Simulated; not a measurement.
GaB2As3 and its competing phases

Method: DFT PBE, scalar-relativistic, plane waves, PAW. All cells share a 420 eV cutoff and Γ-centred k meshes spaced at most about 0.3 Å⁻¹ (about 0.25 or finer for metals, 2π included). No spin polarisation.

Formation energies are uncorrected and refer to the elements' standard structures at the same level.

Temperature and zero-point effects are left out. The reference form of As is held partly by dispersion forces, which this level lacks.

The competitors are the elements and 4 reference phases of this chemical system (from databases or known types: B6As, BAs, Ga3As, GaAs), relaxed at the same level; other known phases may be missing.

The candidate was reached from: random cell.

```
CELL_PARAMETERS angstrom
3.92263 0.00000 0.00000
0.00000 3.92263 0.00000
0.00000 0.00000 6.88879
ATOMIC_POSITIONS crystal
Ga 0.50000 0.50000 0.83371
B 0.00000 0.00000 0.43753
B 0.50000 0.50000 0.14239
As 0.50000 0.00000 0.28781
As 0.00000 0.50000 0.28781
As 0.00000 0.00000 0.73666
```

Q: Into what would it decompose?

A: Its formation energy is 0.478 eV/atom. The lowest competing mixture at this composition is this:

```csv
phase,space group,source,share of atoms,ΔE_f (eV/atom)
As,-,element,0.2778,-0.0010
B6As,R-3m (No. 166),Materials Project,0.3889,-0.174
GaAs,F-43m (No. 216),COD,0.3333,-0.352
```

The lowest database cell of As (-0.0010) lies slightly below the reference, hence the non-zero entry.

The mixture lies at -0.185 eV/atom, and the candidate lies 0.66 eV/atom above it. The candidate matches no cell in the subsets of the Crystallography Open Database and the Materials Project at hand. A phase this far over the hull is unlikely to be made.
